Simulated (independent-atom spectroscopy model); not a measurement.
Calculated thin-foil intensities (RBEB ionisation, xraylib yields and rates) for an ideal detector. Only a fixed set of main lines is modelled (Kα, Kβ; from Sc Lℓ, Lη, Lα, Lβ1-4,6,15, Lγ1-3; from Gd Mα and Mβ, which are rough), and Siegbahn partners within 80 eV are merged at their weighted mean. Lines under 0.5 % are left out. Conditions: 60 keV beam, spectrum up to 20 keV.

**Question.** Which composition gives this spectrum?

```tsv
energy (keV)	relative intensity
2.010	100.0
2.133	1.5
2.136	4.4
2.424	39.1
2.537	14.1
2.610	3.1
2.675	1.7
2.791	0.63
3.004	0.51
18.251	3.1
18.367	5.8
```

In this model the signal per atom, relative to the largest, is 0.852 for the peak at 2.010, 1.00 for the peak at 2.424.

A. Tc₂P₃
B. Tc₂P
C. TcP₃
D. Tc₃P

**Answer.** C. Assignments: 2.010 P Kα1,2, 2.133 Tc Lℓ, 2.136 P Kβ1,3, 2.424 Tc Lα1,2, 2.537 Tc Lβ1, 2.610 Tc Lβ3,4, 2.675 Tc Lβ2,15, 2.791 Tc Lγ1, 3.004 Tc Lγ2,3, 18.251 Tc Kα2, 18.367 Tc Kα1. Intensity over signal per atom gives P 100.0/0.852 ≈ 120, Tc 39.1/1.00 ≈ 39, in the ratio 3 : 1.
